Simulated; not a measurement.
An input:

Input:
```yaml
crystal:
  lattice:
    - [4.2314121618, 0.0, 0.0]
    - [0.0, 4.2314121618, 0.0]
    - [0.0, 0.0, 4.2314121618]
  atoms:
    - { symbol: Ti, position: [0.5, 0.5, 0.0] }
    - { symbol: Ti, position: [0.0, 0.5, 0.5] }
    - { symbol: Ti, position: [0.5, 0.0, 0.5] }
    - { symbol: In, position: [0.0, 0.0, 0.0] }
    - { symbol: C, position: [0.5, 0.5, 0.5] }
kpoints:
  mp_grid: { grid: [10, 10, 10] }
  band_path:
    path:
      - [[0.0, 0.0, 0.0], [0.0, 0.5, 0.0], [0.5, 0.5, 0.0], [0.0, 0.0, 0.0], [0.5, 0.5, 0.5], [0.0, 0.5, 0.0]]  # Γ-X-M-Γ-R-X
      - [[0.5, 0.5, 0.5], [0.5, 0.5, 0.0]]  # R-M
    npoints: 18
hamiltonian:
  xc: r2scan
  pseudopotentials: { kind: paw }
scf:
  n_extra_bands: 10
  convergence: { dr2_threshold: 0.0000000001 }
  occupations: { method: gaussian, width: 0.05 }
checkpoint: { write: metal.run }
output:
  forces: true
  stress: true
  eigenvalues: true
  cutoff_correction: 700 eV
  dos:
    e_range: [-15.0, 12.0]
    de: 0.05
    nscf_kmesh: { grid: [15, 15, 15] }
    projected: { site_lists: { cell: [C, In, Ti] } }
```

Q: How many symmetry operations and irreducible k-points will the run report?

A: 48 operations, 56 of 1000 k-points.

Q: With a cutoff of 500 eV, how many plane waves at Γ?

A: 1935.

It took very roughly 70 core-seconds on shared server cores.

Space group Pm-3m (anti-perovskite). The first step of the workflow began from a Materials Project structure, measured or hypothetical; the Crystallography Open Database copy checked does not list it. Its standing as an ambient phase is unchecked. The r²SCAN relaxation kept the symmetry of its start; whether a distortion lowers the energy is not shown. No spin polarisation was allowed.

Potentials: the later of the program's two PAW sets.

The program is a plane-wave DFT code.
